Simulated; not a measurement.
**Calculated with an electronic-structure code: Pd$_{3}$C$_{2}$S$_{4}$, settings compared**

Input:

```yaml
crystal:
  lattice:
    - [2.770555, 0.0, 4.68849]
    - [2.771659, -6.192615, 0.0]
    - [2.772763, 0.0, -4.68849]
  atoms:
    - { symbol: S, position: [0.557, 0.214, 0.22] }
    - { symbol: S, position: [0.229, 0.214, 0.566] }
    - { symbol: S, position: [0.443, 0.786, 0.78] }
    - { symbol: S, position: [0.771, 0.786, 0.434] }
    - { symbol: C, position: [0.163, 0.674, 0.163] }
    - { symbol: C, position: [0.837, 0.326, 0.837] }
    - { symbol: Pd, position: [0.5, 0.0, 0.5] }
    - { symbol: Pd, position: [0.0, 0.0, 0.5] }
    - { symbol: Pd, position: [0.5, 0.0, 0.0] }
  symmetry: { tolerance: 0.0003 }
kpoints:
  mp_grid: { grid: [4, 4, 4], shift: [0, 0, 0] }
magnetization:
  spin_polarized: false
scf:
  occupations: { method: gaussian, width: 0.0246 }
hamiltonian:
  pseudopotentials: { kind: paw }
  xc: pbe
basis:
  ecutwfc: 420
output:
  forces: true
  stress: true
  eigenvalues: true
```

The command:

```bash
dft run input.yaml --threads 1 --pin off --max-ram 2560MiB --backend cpu --events-out ev --progress --plain --runs-dir out
```

Origin of the cell: a known structure type with other elements, at an estimated volume, so it need not be a known compound.

Output of this run (shortened):

```
Pseudopotentials: kind: paw
Pseudopotential: S, paw, valence charge 6, recommended cutoff 420 eV (normal), S.paw
Pseudopotential: C, paw, valence charge 4, recommended cutoff 420 eV (normal), C.paw
Pseudopotential: Pd, paw, valence charge 18, recommended cutoff 420 eV (normal), Pd.paw
Functional definition: PBE
  exchange = pbe_x(kappa = kappa, mu = beta*pi^2/3)
  correlation = pbe_c(beta = beta)
Crystal: 9 atoms, lattice volume = 160.945 Å³
Basis set: ecut = 420 eV, 3127 PW (Γ), exchange–correlation on 80×96×80 points (8 copies of the dense FFT grid, shifted against one another)
Bands: 52, of which v1, the nominal top of the filled ones, is band 43 counted from 1 (42 counted from 0)
Symmetry: 4 space group operations
Space group: C2/m (ITA 12), of the structure as read, at distance tolerance 1.6e-3 Å
[… 7 lines left out …]
Initial density: superposition of atomic densities (neutral atoms: chi_scale 0, normalization atom), corrected by the library's trained network
Functional: x = pbe(κ = 0.804, μ = 0.219515), c = pbe(β = 0.066725)
SCF iter   1: F=—  HF=-25006.471157 eV  Δρ=1.67e-2  dr2=8.05e-1
SCF iter   2: F=—  HF=-25006.451852 eV  Δρ=1.65e-2  dr2=9.86e-1  defer=96
SCF iter   3: F=—  HF=-25006.392809 eV  Δρ=2.98e-3  dr2=2.90e-2  defer=96
SCF iter   4: F=—  HF=-25006.391326 eV  Δρ=7.06e-4  dr2=1.51e-3  defer=93
SCF iter   5: F=—  HF=-25006.391261 eV  Δρ=3.38e-4  dr2=1.96e-4  defer=93
SCF iter   6: F=—  HF=-25006.391288 eV  Δρ=1.24e-4  dr2=3.60e-5  defer=93
SCF iter   7: F=—  HF=-25006.391415 eV  Δρ=3.32e-5  dr2=1.83e-6  defer=93
SCF iter   8: F=—  HF=-25006.391415 eV  Δρ=9.95e-6  dr2=1.59e-7  defer=93
SCF iter   9: F=-25006.391415 eV  HF=-25006.391415 eV  Δρ=4.59e-6  dr2=3.42e-8
SCF 1 converged in 9 iterations: F = -25006.391415 eV  dr2 = 3.42e-8
SCF converged after 9 iterations
Free energy (F): -25006.391415 eV
Harris-Foulkes:  -25006.391415 eV  (|F-HF|=2.24e-8)
Internal energy: -25006.388890 eV  (E = F + TS)
E sigma→0 (E₀):  -25006.390152 eV
Entropy (-TS):   -0.002525 eV (-0.281 meV/atom)
Fermi energy:    8.637902 eV
--- Per-component energies (eV) ---
  E_band       = -1063.673921
  E_kinetic    = 2166.556796
  E_local      = -13730.409111  (includes V_loc(G=0)·N_el)
  E_nonlocal   = 825.188608
  E_hartree    = 5903.222190
  E_xc         = -997.098353
  E_vxc        = -1112.274096  (∫ρ·V_xc dr)
  E_paw        = -13848.890343  (= ΣΔE_a)
  E_vpaw       = -1019.165502  (= ΣTr[D̂ρ^β])
  E_aug_tail   = 0.000660  (compensation charges beyond the density's cutoff)
  E_ewald      = -5324.959336
  E_smearing   = -0.002525  (= −TS)
  Σ components = -25006.391415   (vs F -25006.391415, Δ=0.00e0)
--- Forces (eV/Å), atoms counted from 1 ---
  atom   1  S      0.636708   -11.767485     0.069330
  atom   2  S     -0.636708   -11.767485    -0.069330
  atom   3  S     -0.636708    11.767485    -0.069330
  atom   4  S      0.636708    11.767485     0.069330
  atom   5  C      0.000000     0.714122     0.000000
  atom   6  C      0.000000    -0.714122    -0.000000
  atom   7  Pd     0.000000     0.000000    -0.000000
  atom   8  Pd     0.000000     0.000000     0.000000
  atom   9  Pd     0.000000     0.000000     0.000000
  max |Σ_I F_I| component: 1.78e-15 eV/Å
--- Stress (GPa, compression-positive) ---
       44.570113       0.000000      -2.741258
        0.000000      55.483150       0.000000
       -2.741257       0.000000      41.668340
  P = ⅓ Tr σ = 47.2405 GPa (472.405 kbar)
```

The same input was run again with these changes:

1. `scf.eigensolver.kind` default → davidson; `hamiltonian.dispersion` default → d4; `accuracy` default → high
2. `kpoints.mp_grid.grid` [4, 4, 4] → [2, 2, 2]; `scf.mixing.algorithm` default → msr1; `scf.mixing.beta` default → 0.5; `scf.mixing.ndim` default → 8
3. `crystal.symmetry` { tolerance: 0.0003 } → { detect: false }; `magnetization` { spin_polarized: false } → { spin_polarized: true } (starts: flip); typed moments: none
4. `hamiltonian.hubbard` default → { sites: [{ species: Pd, l: f, u_eff: 4.0 }] }; `scf.max_iter` default → 75

```json
{"run": "base", "end": "converged", "SCF iterations": "9", "P (GPa)": "47.24", "max force component (eV/Å)": "11.767", "moment (μB)": "–", "ΔE(σ→0) (meV/atom)": "0"}
{"run": "1", "end": "converged", "SCF iterations": "12", "P (GPa)": "44.22", "max force component (eV/Å)": "11.757", "moment (μB)": "–", "ΔE(σ→0) (meV/atom)": "–"}
{"run": "2", "end": "converged", "SCF iterations": "15", "P (GPa)": "47.72", "max force component (eV/Å)": "11.882", "moment (μB)": "–", "ΔE(σ→0) (meV/atom)": "4.44"}
{"run": "3", "end": "converged", "SCF iterations": "29", "P (GPa)": "49.04", "max force component (eV/Å)": "11.541", "moment (μB)": "2.41", "ΔE(σ→0) (meV/atom)": "-67.01"}
{"run": "4", "end": "input refused", "SCF iterations": "0", "P (GPa)": "–", "max force component (eV/Å)": "–", "moment (μB)": "–", "ΔE(σ→0) (meV/atom)": "–"}
```

Energies are compared only where functional, datasets, charge and starting cell are the same.

Not properties of the system: run 2 (too coarse or loose: `kpoints.mp_grid.grid` = [2, 2, 2]).

Caveats of the base run: the given cell is far from equilibrium, with atoms too close or a volume far off; the k mesh is coarse if the cell is a metal.

Run 3: one start, so the magnetic state may not be the lowest; spin is on but no moment was typed.

The base run ran for 21 s on 1 thread of Arm Neoverse N1, on a shared host, peak memory 0.47 GiB, from the program's own first density.
